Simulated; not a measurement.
Rb₂LuCdF₆, settings compared

The input file (plane waves):

```yaml
crystal:
  lattice:
    - [0.0, 6.015743, 0.0]
    - [6.015743, 0.0, 0.0]
    - [3.007871, 3.007871, -4.403748]
  atoms:
    - { symbol: F, position: [0.231, 0.231, 0.538] }
    - { symbol: F, position: [0.769, 0.769, 0.462] }
    - { symbol: Lu, position: [0.0, 0.0, 0.0] }
    - { symbol: Rb, position: [0.75, 0.25, 0.5] }
    - { symbol: Rb, position: [0.25, 0.75, 0.5] }
    - { symbol: F, position: [0.221, 0.221, 0.0] }
    - { symbol: F, position: [0.221, 0.779, 0.0] }
    - { symbol: F, position: [0.779, 0.779, 0.0] }
    - { symbol: F, position: [0.779, 0.221, 0.0] }
    - { symbol: Cd, position: [0.5, 0.5, 0.0] }
  symmetry: { tolerance: 0.0003 }
kpoints:
  mp_grid: { grid: [4, 4, 4], shift: [0, 0, 0] }
magnetization:
  spin_polarized: false
scf:
  occupations: { method: fermi_dirac }
hamiltonian:
  pseudopotentials: { kind: paw }
  xc: pbesol
basis:
  ecutwfc: 420
output:
  forces: true
  stress: true
  eigenvalues: true
```

Run with:

```bash
dft run input.yaml --threads 1 --pin off --max-ram 2560MiB --backend cpu --events-out ev --progress --plain --runs-dir out
```

Origin of the cell: a known structure type with other elements, at an estimated volume, so it need not be a known compound.

The smearing width isn't typed, so it takes its default of 0.1 eV.

Output of this run (shortened):

```
Pseudopotentials: kind: paw
Pseudopotential: F, paw, valence charge 7, recommended cutoff 420 eV (normal), F.paw
Pseudopotential: Lu, paw, valence charge 25, recommended cutoff 420 eV (normal), Lu.paw
Pseudopotential: Rb, paw, valence charge 9, recommended cutoff 420 eV (normal), Rb.paw
Pseudopotential: Cd, paw, valence charge 20, recommended cutoff 420 eV (normal), Cd.paw
Functional definition: PBEsol
  exchange = pbesol_x
  correlation = pbesol_c
Crystal: 10 atoms, lattice volume = 159.368 Å³
Basis set: ecut = 420 eV, 3079 PW (Γ), exchange–correlation on 90×90×90 points (8 copies of the dense FFT grid, shifted against one another)
Bands: 63, of which v1, the nominal top of the filled ones, is band 53 counted from 1 (52 counted from 0)
Symmetry: 16 space group operations
Space group: I4/mmm (ITA 139), of the structure as read, at distance tolerance 1.6e-3 Å
k-points: 13 of 64
[… 12 lines left out …]
Initial density: superposition of atomic densities (neutral atoms: chi_scale 0, normalization atom), corrected by the library's trained network
Functional: x = pbesol(κ = 0.804, μ = 0.123457), c = pbesol(β = 0.046)
SCF iter   1: F=—  HF=-34041.725368 eV  Δρ=1.48e-2  dr2=2.39e-1
SCF iter   2: F=—  HF=-34041.694509 eV  Δρ=1.16e-2  dr2=9.37e-2  defer=26
SCF iter   3: F=—  HF=-34041.667503 eV  Δρ=3.31e-3  dr2=1.41e-2  defer=26
SCF iter   4: F=—  HF=-34041.662055 eV  Δρ=2.04e-3  dr2=6.44e-3  defer=22
SCF iter   5: F=—  HF=-34041.661312 eV  Δρ=9.12e-4  dr2=1.87e-3  defer=22
SCF iter   6: F=—  HF=-34041.660818 eV  Δρ=3.54e-4  dr2=3.22e-4  defer=22
SCF iter   7: F=—  HF=-34041.660741 eV  Δρ=1.34e-4  dr2=4.28e-5  defer=22
SCF iter   8: F=—  HF=-34041.660943 eV  Δρ=3.89e-5  dr2=1.68e-6  defer=22
SCF iter   9: F=—  HF=-34041.660943 eV  Δρ=1.56e-5  dr2=2.24e-7  defer=22
SCF iter  10: F=-34041.660943 eV  HF=-34041.660943 eV  Δρ=7.63e-6  dr2=6.12e-8
SCF 1 converged in 10 iterations: F = -34041.660943 eV  dr2 = 6.12e-8
SCF converged after 10 iterations
Free energy (F): -34041.660943 eV
Harris-Foulkes:  -34041.660943 eV  (|F-HF|=5.81e-8)
Internal energy: -34041.563754 eV  (E = F + TS)
E sigma→0 (E₀):  -34041.612349 eV
Entropy (-TS):   -0.097189 eV (-9.719 meV/atom)
Fermi energy:    10.319595 eV
--- Per-component energies (eV) ---
  E_band       = -748.053510
  E_kinetic    = 2578.813440
  E_local      = -17203.610508  (includes V_loc(G=0)·N_el)
  E_nonlocal   = 1419.164101
  E_hartree    = 7252.868688
  E_xc         = -1131.855119
  E_vxc        = -1372.376848  (∫ρ·V_xc dr)
  E_paw        = -17577.893909  (= ΣΔE_a)
  E_vpaw       = -675.796070  (= ΣTr[D̂ρ^β])
  E_aug_tail   = 0.012251  (compensation charges beyond the density's cutoff)
  E_ewald      = -9381.098822
  E_core_change = 2.036125  (= ΣΔE_core)
  E_smearing   = -0.097189  (= −TS)
  Σ components = -34041.660943   (vs F -34041.660943, Δ=0.00e0)
--- Forces (eV/Å), atoms counted from 1 ---
  atom   1  F      0.000000     0.000000     1.547538
  atom   2  F     -0.000000    -0.000000    -1.547538
[… 3 lines left out …]
  atom   6  F      3.790563     3.790563    -0.000000
  atom   7  F     -3.790563     3.790563    -0.000000
  atom   8  F     -3.790563    -3.790563     0.000000
  atom   9  F      3.790563    -3.790563     0.000000
  atom  10  Cd     0.000000     0.000000     0.000000
  max |Σ_I F_I| component: 8.88e-16 eV/Å
--- Stress (GPa, compression-positive) ---
       26.210075      -0.000000      -0.000001
       -0.000000      26.210075      -0.000001
       -0.000001      -0.000001      12.098514
  P = ⅓ Tr σ = 21.5062 GPa (215.062 kbar)
```

The same input was run again with these changes:

1. `scf.algorithm` default → density_mixing
2. `scf.algorithm` default → density_mixing; `scf.mixing.algorithm` default → broyden; `scf.mixing.beta` default → 0.3; `scf.mixing.ndim` default → 8
3. `scf.n_extra_bands` default → 32; `kpoints.mp_grid.shift` [0, 0, 0] → [0.5, 0.5, 0.5]; `scf.lower_state_search` default → standard
4. `kpoints.mp_grid.grid` [4, 4, 4] → [4, 3, 5]; `scf.max_iter` default → 75

| run | end | SCF iterations | P (GPa) | max force component (eV/Å) | moment (μB) | ΔE(σ→0) (meV/atom) |
| --- | --- | --- | --- | --- | --- | --- |
| base | converged | 10 | 21.51 | 3.791 | – | 0 |
| 1 | converged | 10 | 21.51 | 3.791 | – | 0.00 |
| 2 | converged | 12 | 21.51 | 3.791 | – | 0.00 |
| 3 | converged | 10 | 21.51 | 3.784 | – | 0.45 |
| 4 | converged | 10 | 21.51 | 3.787 | – | 0.53 |

Energies are compared only where functional, datasets, charge and starting cell are the same.

Caveats of the base run: no moments, though an odd count or open d shells may carry them; no spin-orbit coupling, though heavy elements are present; the k mesh is coarse if the cell is a metal.

Run 3: the k mesh keeps only part of the crystal's symmetry.
Run 4: the k mesh keeps only part of the crystal's symmetry.

Time of the base run: 11 s of wall time on 1 CPU thread(s) of a shared host, from the program's own first density.
